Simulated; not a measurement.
An input:

Input:
```yaml
crystal:
  lattice:
    - [3.7573557868, 3.1315421608, 0.0]
    - [-3.7573557868, 3.1315421608, 0.0]
    - [-3.0506733192, 0.0, 5.5552171863]
  atoms:
    - { symbol: Ge, position: [0.8065567486, 0.4355120301, 0.0787689792] }
    - { symbol: Ge, position: [0.4355120301, 0.8065567486, 0.9212310208] }
    - { symbol: As, position: [0.1920954701, 0.5623183243, 0.4149026637] }
    - { symbol: As, position: [0.5623183243, 0.1920954701, 0.5850973363] }
    - { symbol: Au, position: [0.5004926593, 0.0030447676, 0.2469966392] }
    - { symbol: Au, position: [0.0030447676, 0.5004926593, 0.7530033608] }
kpoints:
  mp_grid: { grid: [6, 6, 5] }
hamiltonian:
  xc: r2scan
  pseudopotentials: { kind: paw }
scf:
  occupations: { method: gaussian, width: 0.01 }
relax:
  f_tol: 0.01
  max_steps: 60
  cell: { stress_tol: 0.008 }
output: { eigenvalues: true }
```

Q: How many symmetry operations and irreducible k-points will the run report?

A: 2 operations, 55 of 180 k-points.

Q: With a cutoff of 500 eV, how many plane waves at Γ?

A: 3317.

It took roughly 3 core-minutes on shared server cores.

Space group C2. The workflow started from a Materials Project entry (that database holds measured and hypothetical structures alike); the Crystallography Open Database copy checked does not list it. With Ge and As taken as one species the cell has the higher symmetry C2/c, so it may be an ordered model of a mixed-site phase. Whether it is the stable phase at ambient conditions was not checked. Symmetry was held in the r²SCAN relaxation; its stability against distortions is not shown here. Scalar-relativistic: spin–orbit coupling is off unless named, which matters more the heavier the elements.

Potentials: the later of the program's two PAW sets.

The program is a plane-wave DFT code.
